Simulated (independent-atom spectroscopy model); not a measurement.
## X-ray reflectivity of La / MgO

Calculated: specular X-ray reflectivity by Parratt recursion with Névot-Croce roughness and Henke factors; no beam divergence or background; θ is the grazing angle of incidence, not 2θ. Photon energy 8047.8 eV; layers from the top.

```
layer  density (g/cm³)  thickness (nm)  roughness of its top (nm)
   La             6.12            2.23                       0.74
  MgO             3.58       substrate                       0.54
```

(θ (°), log₁₀ R): (0.100, -0.04), (0.150, -0.06), (0.200, -0.09), (0.250, -0.13), (0.300, -0.85), (0.350, -1.32), (0.400, -1.62), (0.450, -1.85), (0.500, -2.03), (0.550, -2.19), (0.600, -2.33), (0.650, -2.47), (0.700, -2.59), (0.750, -2.71), (0.800, -2.83), (0.850, -2.95), (0.900, -3.07), (0.950, -3.18), (1.000, -3.30), (1.050, -3.42), (1.100, -3.54), (1.150, -3.67), (1.200, -3.79), (1.250, -3.93), (1.300, -4.06), (1.350, -4.20), (1.400, -4.35), (1.450, -4.50), (1.500, -4.65), (1.550, -4.82), (1.600, -4.99), (1.650, -5.18), (1.700, -5.37), (1.750, -5.58), (1.800, -5.81), (1.850, -6.06), (1.900, -6.34), (1.950, -6.66), (2.000, -7.07), (2.050, -7.62), (2.100, -8.69), (2.150, -8.83), (2.200, -7.99), (2.250, -7.67), (2.300, -7.50), (2.350, -7.41), (2.400, -7.37), (2.450, -7.36), (2.500, -7.37), (2.550, -7.40), (2.600, -7.45), (2.650, -7.50), (2.700, -7.57), (2.750, -7.65), (2.800, -7.73), (2.850, -7.83), (2.900, -7.93), (2.950, -8.03), (3.000, -8.14), (3.050, -8.26)

The reflectivity stays below one half from 0.3° on. Away from its ends the grid shows 1 minimum deeper than 0.02 in log₁₀ R, and log₁₀ R is -8.3 at 3.05°.
